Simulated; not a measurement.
**CdIBr3, settings compared**

The input file (plane waves):

```yaml
crystal:
  lattice:
    - [7.888515, 0.0, 0.0]
    - [-3.944257, 6.831659, 0.0]
    - [0.0, 0.0, 6.749542]
  atoms:
    - { symbol: I, position: [0.6667, 0.3333, 0.25] }
    - { symbol: I, position: [0.3334, 0.6667, 0.75] }
    - { symbol: Br, position: [0.1667, 0.8333, 0.25] }
    - { symbol: Br, position: [0.3334, 0.1667, 0.75] }
    - { symbol: Br, position: [0.1667, 0.3334, 0.25] }
    - { symbol: Br, position: [0.8333, 0.1667, 0.75] }
    - { symbol: Br, position: [0.6666, 0.8333, 0.25] }
    - { symbol: Br, position: [0.8333, 0.6666, 0.75] }
    - { symbol: Cd, position: [0.0, 0.0, 0.0] }
    - { symbol: Cd, position: [0.0, 0.0, 0.5] }
  symmetry: { tolerance: 0.0003 }
kpoints:
  mp_grid: { grid: [3, 3, 3], shift: [0, 0, 0] }
magnetization:
  spin_polarized: false
scf:
  occupations: { method: fermi_dirac, width: 0.0267 }
hamiltonian:
  pseudopotentials: { kind: paw }
  xc: r2scan
basis:
  ecutwfc: 500
output:
  forces: true
  stress: true
  eigenvalues: true
  write_density: true
  write_potential: true
  elf: true
  volumetric_format: npy
```

The command:

```bash
dft run input.yaml --threads 1 --pin off --max-ram 2560MiB --backend cpu --events-out ev --progress --plain --runs-dir out
```

Origin of the cell: a known structure type with other elements, at an estimated volume, so it need not be a known compound.

Output of this run (shortened):

```
Warning: the atoms were moved onto the symmetric positions of the space group found under crystal.symmetry.tolerance 3.0e-4 (fractional; no operation is sought that the atoms, as they stand i […]
Pseudopotentials: kind: paw
Pseudopotential: I, paw, valence charge 17, recommended cutoff 500 eV (meta_gga), I.paw
Pseudopotential: Br, paw, valence charge 7, recommended cutoff 500 eV (meta_gga), Br.paw
Pseudopotential: Cd, paw, valence charge 20, recommended cutoff 500 eV (meta_gga), Cd.paw
Functional definition: r2SCAN
  exchange = r2scan_x(k0 = k0, k1 = k1, a1 = a1)
  correlation = r2scan_c
Crystal: 10 atoms, lattice volume = 363.744 Å³
Basis set: ecut = 500 eV, 9235 PW (Γ), exchange–correlation on 240×240×200 points (64 copies of the dense FFT grid, shifted against one another)
Bands: 70, of which v1, the nominal top of the filled ones, is band 58 counted from 1 (57 counted from 0)
[… 12 lines left out …]
Initial density: superposition of atomic densities (neutral atoms: chi_scale 0, normalization atom), corrected by the library's trained network
Functional: x = r2scan, c = r2scan; τ floored in thin density (d = 2e-4 eV/Å³)
SCF iter   1: F=—  HF=-48352.268039 eV  Δρ=5.90e-3  dr2=2.25e-1  dr2_τ=3.92e-2  defer=6
SCF iter   2: F=—  HF=-48352.303593 eV  Δρ=5.13e-3  dr2=1.63e-1  dr2_τ=3.55e-3  defer=26
SCF iter   3: F=—  HF=-48352.262563 eV  Δρ=9.59e-4  dr2=9.32e-3  dr2_τ=6.72e-5  defer=26
SCF iter   4: F=—  HF=-48352.261461 eV  Δρ=4.38e-4  dr2=2.29e-3  dr2_τ=1.21e-5  defer=26
SCF iter   5: F=—  HF=-48352.261168 eV  Δρ=2.11e-4  dr2=6.38e-4  dr2_τ=3.15e-6  defer=26
SCF iter   6: F=—  HF=-48352.261073 eV  Δρ=6.91e-5  dr2=2.39e-5  dr2_τ=1.10e-6  defer=26
SCF iter   7: F=—  HF=-48352.260707 eV  Δρ=1.71e-5  dr2=2.11e-6  dr2_τ=6.79e-8  defer=26
SCF iter   8: F=-48352.260708 eV  HF=-48352.260708 eV  Δρ=4.52e-6  dr2=9.67e-8  dr2_τ=5.10e-9
SCF 1 converged in 8 iterations: F = -48352.260708 eV  dr2 = 9.67e-8
SCF converged after 8 iterations
Free energy (F): -48352.260708 eV
Harris-Foulkes:  -48352.260708 eV  (|F-HF|=4.32e-8)
Internal energy: -48352.229415 eV  (E = F + TS)
E sigma→0 (E₀):  -48352.245061 eV
Entropy (-TS):   -0.031293 eV (-3.129 meV/atom)
Fermi energy:    2.169808 eV
--- Per-component energies (eV) ---
  E_band       = -2246.661784
  E_kinetic    = 2174.784812
  E_local      = -15968.879950  (includes V_loc(G=0)·N_el)
  E_nonlocal   = 305.875321
  E_hartree    = 7317.521377
  E_xc         = -2068.783395
  E_vxc        = -1439.050169  (∫ρ·V_xc dr)
  E_paw        = -31510.482116  (= ΣΔE_a)
  E_vpaw       = -2039.827214  (= ΣTr[D̂ρ^β])
  E_aug_tail   = -0.000043  (compensation charges beyond the density's cutoff)
  E_vtau       = 85.376467  (kinetic-family band-sum trace: ∫τ·v_τ [+ j·A + Jᵃ·Aᵃ] dr)
  E_ewald      = -8600.332823
  E_core_change = -1.932598  (= ΣΔE_core)
  E_smearing   = -0.031293  (= −TS)
  Σ components = -48352.260708   (vs F -48352.260708, Δ=0.00e0)
--- Forces (eV/Å), atoms counted from 1 ---
  atom   1  I      0.000000    -0.000000    -0.000000
[… 4 lines left out …]
  atom   6  Br     0.314611    -0.181641     0.000000
  atom   7  Br     0.314611     0.181641    -0.000000
  atom   8  Br     0.000000     0.363282    -0.000000
  atom   9  Cd     0.000000     0.000000    -0.000000
  atom  10  Cd    -0.000000    -0.000000    -0.000000
  max |Σ_I F_I| component: 5.78e-17 eV/Å
--- Stress (GPa, compression-positive) ---
       -3.695702      -0.000000       0.000000
       -0.000000      -3.695702      -0.000000
        0.000000      -0.000000      -0.408520
  P = ⅓ Tr σ = -2.6000 GPa (-26.000 kbar)
```

The same input was run again with these changes:

1. `scf.eigensolver.kind` default → davidson; `basis.precision` default → f64; `hamiltonian.pseudopotentials` { kind: paw } → { kind: paw, source: jth }; `scf.initial_density.chi_scale` default → 0.0
2. `kpoints.mp_grid.grid` [3, 3, 3] → [2, 2, 2]
3. `kpoints.mp_grid.grid` [3, 3, 3] → [4, 4, 4]; `crystal.symmetry` { tolerance: 0.0003 } → { detect: false }; `scf.n_extra_bands` default → 1
4. `magnetization.spin_polarized` misspelt as Spin_polarized; `scf.max_iter` default → 60; typed moments: none

```csv
run,end,SCF iterations,P (GPa),max force component (eV/Å),moment (μB),ΔE(σ→0) (meV/atom)
base,converged,8,-2.60,0.363,–,0
1,input refused,0,–,–,–,–
2,converged,9,-2.67,0.379,–,-10.85
3,cut by time,51,–,–,–,–
4,input refused,0,–,–,–,–
```

Energies are compared only where functional, datasets, charge and starting cell are the same.

Not properties of the system: run 2 (too coarse or loose: `kpoints.mp_grid.grid` = [2, 2, 2]).

Caveats of the base run: no spin-orbit coupling, though heavy elements are present; the k mesh is coarse if the cell is a metal.

Time of the base run: 38 s on 1 thread of Arm Neoverse V2, with other jobs on the host, peak memory 1.4 GiB, from the program's own first density.
